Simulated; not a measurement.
AgW:
```yaml
crystal:
  lattice:
    - [4.58749, 0.00000, 0.00000]
    - [0.00000, 2.70188, 0.00000]
    - [0.00000, 0.00000, 5.15071]
  atoms:
    - { symbol: W, position: [0.25000, 0.00000, 0.86596] }
    - { symbol: W, position: [0.75000, 0.00000, 0.13404] }
    - { symbol: Ag, position: [0.25000, 0.50000, 0.36149] }
    - { symbol: Ag, position: [0.75000, 0.50000, 0.63851] }
```

Relaxed with PBEsol. Special points in fractions of this cell's reciprocal vectors: Γ (0.000, 0.000, 0.000); X (0.500, 0.000, 0.000); S (0.500, 0.500, 0.000); Y (0.000, 0.500, 0.000); Z (0.000, 0.000, 0.500); U (0.500, 0.000, 0.500); R (0.500, 0.500, 0.500); T (0.000, 0.500, 0.500).

Question: List the band energies nearest the Fermi level at these points for DFT-PBEsol with spin–orbit coupling with PAW potentials.

Answer: In eV from the Fermi level; about four levels below and three above (degenerate sets whole), none deeper than 8.9 eV; points with the same levels are listed once.

```
k                    below                above
-  -----------------------  -------------------
Γ  -1.79 -1.79 -0.20 -0.20  1.08 1.08 1.78 1.78
X  -0.06 -0.06 -0.06 -0.06  2.01 2.01 2.01 2.01
S  -0.86 -0.86 -0.86 -0.86  3.01 3.01 3.01 3.01
Y  -1.62 -1.62 -0.54 -0.54  0.14 0.14 0.56 0.56
Z  -2.05 -2.05 -1.79 -1.79  0.78 0.78 1.71 1.71
U  -1.04 -1.04 -1.04 -1.04  1.71 1.71 1.71 1.71
R  -0.71 -0.71 -0.71 -0.71  0.59 0.59 0.59 0.59
T  -0.76 -0.76 -0.48 -0.48  0.96 0.96 1.47 1.47
```

Space group Pmma. The start of the workflow was typed in or built on a structure type; neither database checked (COD, Materials Project) lists it. Whether it is the stable phase at ambient conditions was not checked. Symmetry was held in the PBEsol relaxation. At this level the phase is dynamically unstable (imaginary phonons). The run is not spin-polarised. Its formation energy is positive at this level, so the cell may be metastable or incomplete.

Potentials: the earlier of the program's two PAW sets. The files were generated under PBE; for other functionals the program regenerates the frozen cores, and for LDA and PBEsol the local potential too.
